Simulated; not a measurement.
**BaPtSb-type AcAgSi**

The computed numbers are results of PBEsol, scalar-relativistic (no spin polarisation) in a plane-wave PAW code at 600 eV, 8×8×8 k-mesh, Gaussian smearing of 0.05 eV. The datasets are the program's generated set soft_2.

```yaml
crystal:
  lattice:
    - [4.42241, 0.00000, 0.00000]
    - [-2.21120, 3.82992, 0.00000]
    - [0.00000, 0.00000, 4.38353]
  atoms:
    - { symbol: Ac, position: [0.00000, 0.00000, 0.00000] }
    - { symbol: Ag, position: [0.66667, 0.33333, 0.50000] }
    - { symbol: Si, position: [0.33333, 0.66667, 0.50000] }
```

The structure was built from a prototype; whether the compound forms in it isn't claimed.

The cell has space group P-6m2 (read at 0.01 Å). In it the stress is -0.13, -0.13, -0.09, 0.00, 0.00, 0.00 GPa and the largest force component 0.000 eV/Å. Each change below starts from this cell, without further relaxation. Stress is in GPa, positive in compression, in the order xx, yy, zz, yz, xz, xy; energies are counted from the cell above and are free energies with the smearing's entropy, which match forces and stress in a metal.

One atom was moved along a Cartesian axis, and these forces appeared. Which atom, and about how far?
```tsv
atom	Fx (eV/Å)	Fy	Fz
Ac1	0.182	-0.018	0.000
Ag2	-0.753	-0.081	0.000
Si3	0.571	0.099	0.000
```

Atom 2 (Ag) is moved by 0.12 Å along x; the energy changes by 44.7 meV per cell.

A single strain component, atoms carried along, gave the stress -0.12, -0.12, -0.08, -0.32, 0.00, 0.00. Which component, and about how large?

An engineering strain of 1 % in yz; the energy changes by 0.8 meV per cell.

Spin–orbit coupling, which matters for such heavy elements, is left out.

Timing: 3 timed runs behind this (PBEsol single point; inputs of 3 atoms) took 20 to 38 s of wall time each, on 4 threads (processor not recorded). Launch command: `dft run input.yaml --threads 4 --pin off --max-ram 4096MiB --backend cpu --events-out ev --progress --plain --runs-dir out`. The program was a development build.
